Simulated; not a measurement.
MgAl$_{2}$O$_{4}$ (spinel, space group No. 227) at seven volumes, the unnamed program at the PBEsol level (PAW), the cubic cell held fixed and the atoms relaxed at each. One row is withheld.

| V (Å³/atom) | P (GPa) | gap on the k-mesh (eV) |
|---|---|---|
| 8.652 | 21.66 | 6.14 |
| 8.937 | 13.31 | 5.82 |
| 9.223 | ? | ? |
| 9.508 | 0.01 | 5.22 |
| 9.793 | -5.28 | 4.94 |
| 10.078 | -9.82 | 4.68 |
| 10.364 | -13.72 | 4.43 |

Fit the shown pressures and predict the withheld one.

Third-order Birch–Murnaghan: P = (3/2)B₀(x^(7/2) − x^(5/2))[1 + (3/4)(B′ − 4)(x − 1)] with x = (V₀/V)^(2/3). Least squares on the six rows gives V₀ = 9.508 Å³/atom, B₀ = 189.6 GPa, B′ = 4.05. At V = 9.223, x = 1.0205 and P = 6.14 GPa. The run itself gave 6.16 GPa.

Do the same for the gap.

A parabola in y = ln(V/V₀) gives E_g = 5.22 + (-9.5)y + (3)y² eV; at y = -0.0304 that is 5.51 eV. The run gave 5.51 eV.

Space group Fd-3m (spinel). The cell was relaxed with PBEsol under the symmetry of its start.

Potentials: the earlier of the program's two PAW sets. The files were generated under PBE; for other functionals the program regenerates the frozen cores, and for LDA and PBEsol the local potential too.
